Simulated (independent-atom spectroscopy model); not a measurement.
Model calculation of the refractive index n = 1 − δ + i β from Henke atomic scattering factors, independent atoms; the tables cover 30 eV to 30 keV.

The intended calculation: TbAgSn, density 8.96 g/cm³, photon energy 2984.3 eV.

Task: This was typed. What does the program do?

```yaml
formula: TbAgSn
density: 8960   # g/cm3
photon_energy: 2984.3   # eV
```

Result: It runs and returns δ = 1.543e-01, β = 2.635e-02. The density was typed in kg/m³, 1000 times too large, and δ and β scale with it. The sound input gives δ = 1.543e-04 and β = 2.635e-05.
